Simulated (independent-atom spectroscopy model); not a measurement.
Model calculation of the specular X-ray reflectivity by Parratt recursion with Névot-Croce roughness and Henke factors; no beam divergence or background; θ is the grazing angle of incidence, not 2θ. Photon energy 6930.3 eV (λ = 1.7890 Å).

Task: A film of Ru lies on GaN (density 6.15 g/cm³, roughness 0.62 nm). What thickness, density and surface roughness give this curve?

| θ (°) | log₁₀ R |
| --- | --- |
| 0.1 | -0.02 |
| 0.15 | -0.03 |
| 0.2 | -0.04 |
| 0.25 | -0.05 |
| 0.3 | -0.06 |
| 0.35 | -0.08 |
| 0.4 | -0.10 |
| 0.45 | -0.15 |
| 0.5 | -0.26 |
| 0.55 | -0.60 |
| 0.6 | -1.23 |
| 0.65 | -1.14 |
| 0.7 | -1.29 |
| 0.75 | -1.78 |
| 0.8 | -2.11 |
| 0.85 | -1.89 |
| 0.9 | -1.89 |
| 0.95 | -2.15 |
| 1 | -2.64 |
| 1.05 | -2.73 |
| 1.1 | -2.50 |
| 1.15 | -2.48 |
| 1.2 | -2.69 |
| 1.25 | -3.12 |
| 1.3 | -3.34 |
| 1.35 | -3.10 |
| 1.4 | -3.00 |
| 1.45 | -3.11 |
| 1.5 | -3.44 |
| 1.55 | -3.84 |
| 1.6 | -3.72 |
| 1.65 | -3.53 |
| 1.7 | -3.53 |
| 1.75 | -3.73 |
| 1.8 | -4.12 |
| 1.85 | -4.33 |
| 1.9 | -4.11 |
| 1.95 | -3.99 |
| 2 | -4.07 |
| 2.05 | -4.34 |
| 2.1 | -4.72 |
| 2.15 | -4.73 |
| 2.2 | -4.53 |
| 2.25 | -4.49 |
| 2.3 | -4.62 |
| 2.35 | -4.93 |
| 2.4 | -5.24 |
| 2.45 | -5.15 |
| 2.5 | -4.99 |
| 2.55 | -5.00 |

Result: The curve was made with thickness 17.5 nm, density 10.79 g/cm³ and roughness 0.55 nm. In a fit the fringe spacing fixes the thickness, the fringe contrast, and the critical angle where the film's is the higher one, the density, and the decay at high angle the roughness. Three successive clear minima on this grid, from 1.85° to 2.4°, give λ/(2Δsin θ) ≈ 19 nm without a refraction correction.
